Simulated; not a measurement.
The relaxed structure here is a generated cell of TiSi2: the first start was made by placing the elements on the sites of a structure type, and the end was not matched to a known phase here, so it may be hypothetical. Known forms of TiSi2 include space group No. 63, 70.

One stationary structure of TiSi$_{2}$. Space group P-62m (No. 189), AFLOW prototype A2B_hP9_189_fg_bc (C22, as in Fe2P). Computed with PBE (plane waves to 420 eV, PAW, scalar-relativistic).

Space group P-62m (No. 189); a = 6.8336 Å, b = 6.8336 Å, c = 3.5295 Å, α = 90.00°, β = 90.00°, γ = 120.00°

| atom | site | symmetry | x | y | z |
|---|---|---|---|---|---|
| Si | 3f | m2m | 0.0000 | 0.2637 | 0.0000 |
| Si | 3g | m2m | 0.3759 | 0.3759 | 0.5000 |
| Ti | 1b | -62m | 0.0000 | 0.0000 | 0.5000 |
| Ti | 2c | -6.. | 0.3333 | 0.6667 | 0.0000 |

For TiSi2, the volume per atom is 15.86 Å³ and the band gap is no gap (metallic). The density of states at the Fermi level comes out as about 1.0 states/eV/atom (0.05 eV Fermi–Dirac broadening, 8×8×13 k-mesh) and the shortest distances is Si–Ti 2.52 Å; Si–Si 2.89 Å; Ti–Ti 3.53 Å. The k-mesh comes out as 8×8×13.

Band energies at high-symmetry points (eV from the Fermi level; labels of this space group; no spin-orbit coupling), from −5 eV up to 1.2 eV:

```tsv
point	energies
Γ	-4.89 -2.60 -2.60 -2.22 -1.22 -0.86 -0.86 -0.79 -0.36 -0.36 -0.27 0.40 0.40 0.54 0.57 0.57 1.23 1.23
M	-3.98 -3.53 -2.49 -2.33 -1.46 -1.32 -1.31 -1.23 -1.05 -0.38 0.39 0.54 0.57 0.59 0.75 0.78 0.97
K	-3.35 -2.73 -2.73 -2.30 -1.91 -1.91 -1.28 -1.28 -1.12 0.09 0.20 0.20 0.75 0.75 0.83 0.83 1.06 1.07
A	-4.55 -4.55 -4.42 -4.42 -3.42 -2.49 -2.29 -1.50 -1.00 -1.00 -0.56 -0.56 -0.19 -0.19 0.32 0.32
L	-4.90 -4.59 -3.35 -3.26 -2.93 -2.37 -2.25 -1.77 -1.65 -1.09 -0.46 -0.38 -0.28 0.05 0.14 0.47
H	-4.00 -4.00 -3.62 -3.62 -3.49 -3.48 -1.60 -1.05 -1.05 -0.83 -0.75 -0.75 -0.60 0.14 0.14 0.89 0.89
```

No spin polarisation in the result. A magnetic state may lie lower.

The run could not lose the symmetry of its start: the end is stationary, and may be a saddle point rather than a minimum.
